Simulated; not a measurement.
A run. Input:

Input:
```yaml
crystal:
  lattice:
    - [3.2406046282, 0.0, 0.0]
    - [-1.6203023141, 2.8064459316, 0.0]
    - [0.0, 0.0, 6.9008408251]
  atoms:
    - { symbol: B, position: [0.5, 0.0, 0.5] }
    - { symbol: B, position: [0.0, 0.5, 0.1666666667] }
    - { symbol: B, position: [0.5, 0.5, 0.8333333333] }
    - { symbol: P, position: [0.5, 0.0, 0.0] }
    - { symbol: P, position: [0.0, 0.5, 0.6666666667] }
    - { symbol: P, position: [0.5, 0.5, 0.3333333333] }
kpoints:
  mp_grid: { grid: [14, 14, 6] }
  band_path:
    path:
      - [[0.0, 0.0, 0.0], [0.5, 0.0, 0.0], [0.3333333333, 0.3333333333, 0.0], [0.0, 0.0, 0.0], [0.0, 0.0, 0.5], [0.5, 0.0, 0.5], [0.3333333333, 0.3333333333, 0.5], [0.0, 0.0, 0.5]]  # Γ-M-K-Γ-A-L-H-A
      - [[0.5, 0.0, 0.5], [0.5, 0.0, 0.0]]  # L-M
      - [[0.3333333333, 0.3333333333, 0.5], [0.3333333333, 0.3333333333, 0.0]]  # H-K
    npoints: 12
basis: { xc_grid: 2 }
hamiltonian:
  xc: lda
  pseudopotentials: { paw: { folder: ./paw }, kind: paw }
scf:
  n_extra_bands: 12
  convergence: { dr2_threshold: 0.0000000001 }
  occupations: { method: gaussian, width: 0.05 }
checkpoint: { write: metal.run }
output:
  forces: true
  stress: true
  eigenvalues: true
  cutoff_correction: 700 eV
  dos:
    e_range: [-15.0, 12.0]
    de: 0.05
    nscf_kmesh: { grid: [22, 22, 9] }
    projected: { site_lists: { cell: [B, P] } }
```

Output (shortened):

```
Pseudopotential: B, paw, valence charge 3
Pseudopotential: P, paw, valence charge 5
Functional definition: SPW92
Crystal: 6 atoms, lattice volume = 62.760 Å³
Basis set: ecut = 420 eV, 1259 PW (Γ), exchange–correlation on 48×48×96 points (8 copies of the dense FFT grid, shifted against one another)
Bands: 24, of which v1, the nominal top of the filled ones, is band 12 counted from 1 (11 counted from 0)
Symmetry: 12 space group operations
Space group: P6222 (ITA 180), of the structure as read, at distance tolerance 4.0e-5 Å
k-points: 96 of 1176 (time reversal used)
SCF iter   1: F=—  HF=-2628.678576 eV  |F-HF|=—  |Δ(HF+E_count)|=         —  Δρ=8.63e-2  dr2=4.77e0  ethr=3.10e-3  ⟨swp⟩=6.4  Hψ=13663  notcnv=0  defer=53
preconditioner: auto → none
SCF iter   2: F=—  HF=-2627.312059 eV  |F-HF|=—  |Δ(HF+E_count)|=    1.37e0  Δρ=3.32e-2  dr2=6.16e-1  ethr=3.10e-3  ⟨swp⟩=2.4  Hψ=4576  notcnv=0  defer=550
SCF iter   3: F=—  HF=-2627.110006 eV  |F-HF|=—  |Δ(HF+E_count)|=   2.02e-1  Δρ=2.41e-3  dr2=1.86e-3  ethr=2.57e-3  ⟨swp⟩=2.8  Hψ=3440  notcnv=0  defer=550
SCF iter   4: F=—  HF=-2627.109824 eV  |F-HF|=—  |Δ(HF+E_count)|=   1.82e-4  Δρ=2.14e-4  dr2=1.09e-5  ethr=7.77e-6  ⟨swp⟩=2.1  Hψ=2868  notcnv=0  defer=550
SCF iter   5: F=—  HF=-2627.109828 eV  |F-HF|=—  |Δ(HF+E_count)|=   4.28e-6  Δρ=1.02e-5  dr2=5.24e-8  ethr=4.55e-8  ⟨swp⟩=2.6  Hψ=2790  notcnv=0  defer=550
SCF iter   6: F=—  HF=-2627.109829 eV  |F-HF|=—  |Δ(HF+E_count)|=   3.15e-7  Δρ=1.06e-6  dr2=3.39e-10  ethr=2.18e-10  ⟨swp⟩=2.7  Hψ=3485  notcnv=0  defer=550
SCF iter   7: F=-2627.109829 eV  HF=-2627.109829 eV  |F-HF|=5.00e-12  |Δ(HF+E_count)|=  5.82e-11  Δρ=1.36e-7  dr2=9.88e-12  ethr=1.00e-12  ⟨swp⟩=11.9  Hψ=14039  notcnv=0
SCF 1 converged in 7 iterations: F = -2627.109829 eV  dr2 = 9.88e-12
NSCF: frozen V_eff on 111 k-points
NSCF: frozen V_eff on 260 k-points
SCF converged after 7 iterations
Free energy (F): -2627.109829 eV
Harris-Foulkes:  -2627.109829 eV  (|F-HF|=5.00e-12)
Internal energy: -2627.109758 eV  (E = F + TS)
E sigma→0 (E₀):  -2627.109793 eV
Entropy (-TS):   -0.000071 eV (-0.012 meV/atom)
Estimated correction to a cutoff of 700 eV: -0.005297 eV
Fermi energy:    11.148868 eV
--- Per-component energies (eV) ---
  E_band       = 97.936242
  E_kinetic    = 363.925735
  E_local      = -115.243790  (includes V_loc(G=0)·N_el)
  E_nonlocal   = 126.167414
  E_hartree    = 31.198962
  E_xc         = -319.411647
  E_vxc        = -305.757537  (∫ρ·V_xc dr)
  E_paw        = -1803.830605  (= ΣΔE_a)
  E_vpaw       = -33.553540  (= ΣTr[D̂ρ^β])
  E_aug_tail   = 0.000023  (compensation charges beyond the density's cutoff)
  E_ewald      = -910.405409
  E_core_change = 0.489558  (= ΣΔE_core)
  E_smearing   = -0.000071  (= −TS)
  E_closure    =  0.000000  (closes the sum)
  Σ components = -2627.109829   (vs F -2627.109829, Δ=0.00e0)
  [band-id]    e_kinetic+e_local+e_nonlocal+2·e_hartree+e_vxc+e_vpaw+e_augmentation_tail = 97.936231   (vs E_band 97.936242, Δ=-1.08e-5)
--- Forces (eV/Å), atoms counted from 1 ---
  atom   1  B      0.00000000     0.00000000     0.00000000
  atom   2  B      0.00000000     0.00000000     0.00000000
  atom   3  B      0.00000000     0.00000000     0.00000000
  atom   4  P      0.00000000     0.00000000     0.00000000
  atom   5  P      0.00000000     0.00000000     0.00000000
  atom   6  P      0.00000000     0.00000000     0.00000000
  max |Σ_I F_I| component: 2.13e-16 eV/Å
--- Stress (GPa, compression-positive) ---
       -0.020426       0.000000       0.000000
        0.000000      -0.020426       0.000000
        0.000000       0.000000       0.023263
  P = ⅓ Tr σ = -0.0059 GPa (-0.059 kbar)
--- Band table (eV; the first three rows and the last of 96) ---
  k-point 0: bands = ["-5.6692", "-2.9467", "-2.9467", "4.9927", "4.9927", "6.5009", "8.8095", "8.8095", "9.9651", "9.9651", "10.3414", "11.2845", "13.6619", "13.6619", "14.2890", "14.2890", "15.0757", "15.0757", "16.0120", "16.8105", "18.1259", "18.1259", "18.1831", "18.3984"]
  k-point 1: bands = ["-5.5924", "-3.7675", "-1.9993", "3.4762", "6.5498", "6.5709", "8.1680", "9.4126", "9.9396", "10.0928", "10.3037", "11.0608", "13.5320", "13.6868", "13.9632", "14.5971", "15.1096", "15.6197", "15.9985", "16.8245", "16.8456", "18.2202", "18.2299", "18.8121"]
  k-point 2: bands = ["-5.3624", "-4.4474", "-0.9773", "2.0980", "6.7798", "7.5922", "8.0537", "9.7745", "9.9879", "10.2065", "10.3491", "10.4112", "13.3789", "13.5310", "14.2317", "14.4670", "15.7680", "15.7748", "16.0801", "16.1736", "16.8638", "17.8326", "17.9997", "18.1944"]
  k-point 95: bands = ["-1.4992", "-0.7264", "-0.5972", "0.9767", "2.8668", "3.2643", "4.8148", "4.9518", "5.3051", "5.4857", "8.0035", "8.3301", "14.1884", "15.0640", "15.5918", "15.9647", "16.0838", "16.4248", "17.4421", "17.8371", "19.3018", "19.6583", "20.9258", "21.1800"]
```

Cost: about 50 core-seconds (a rough figure) on shared cores.

Space group P6_222. The start of the workflow was typed in or built on a structure type; neither database checked (COD, Materials Project) lists it. It is not the phase usual at ambient conditions (space group No. 216). Symmetry was held in the LDA relaxation; of distortions, only those at the zone centre were tested.

Potentials: the earlier of the program's two PAW sets. The files were generated under PBE; for other functionals the program regenerates the frozen cores, and for LDA and PBEsol the local potential too.

The program is a plane-wave DFT code.
